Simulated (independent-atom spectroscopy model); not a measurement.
Calculated: angle-resolved photoelectron peak ratio of a uniform film on a substrate, with effective attenuation lengths from TPP-2M inelastic mean free paths (nominal band gaps) corrected for elastic scattering by the single-scattering albedo, Dirac-Hartree-Slater cross sections, magic-angle geometry in the dipole approximation. Angles are from the surface normal. Film WO₃ (6.6 g/cm³) on SiO₂ (2.2 g/cm³), photon energy 5414.7 eV, peaks W 3d5/2 (film) and Si 1s (substrate).

Attenuation lengths: 4.50 nm for the film peak in the film, 4.47 nm for the substrate peak in the film and 8.08 nm in the substrate.

Question: The model is R = R∞·[1 − exp(−d/(L_f cos θ))]/exp(−d/(L_s cos θ)), with L_f and L_s the lengths of the film and substrate peaks in the film, and R∞ = 1.610 the ratio of the two bulk signals. How thick is the film?

```
emission angle (°)  film/substrate ratio
                 0                  1.39
                10                  1.42
                20                  1.52
                30                  1.70
                40                  2.03
                45                  2.28
                50                  2.64
                55                  3.17
```

Answer: d = 2.8 nm. At normal emission 1 − exp(−d/L_f) = 0.463 and exp(−d/L_s) = 0.535, which gives R ≈ 1.39.
